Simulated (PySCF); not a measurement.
**C5H6S (SMILES Cc1ccsc1): properties at several levels of theory**

**Molecular properties.** Dipole moment: 0.85 D (PBE/def2-TZVP, PySCF) [1]. Dipole moment: 0.92 D (ωB97X/def2-TZVP, PySCF) [1]. Highest occupied level: -5.63 eV (PBE/def2-TZVP, PySCF) [1]. Highest occupied level: -8.88 eV (ωB97X/def2-TZVP, PySCF) [1]. Mean static polarisability: 74.3 bohr³ (PBE/def2-TZVP, PySCF) [1]. Mean static polarisability: 72.1 bohr³ (ωB97X/def2-TZVP, PySCF) [1]. Orbital gap: 4.50 eV (PBE/def2-TZVP, PySCF) [1]. Orbital gap: 10.67 eV (ωB97X/def2-TZVP, PySCF) [1].

[1] gas phase, geometry PBE0-D3(BJ)/def2-SVP.

Read each number with its level of theory.
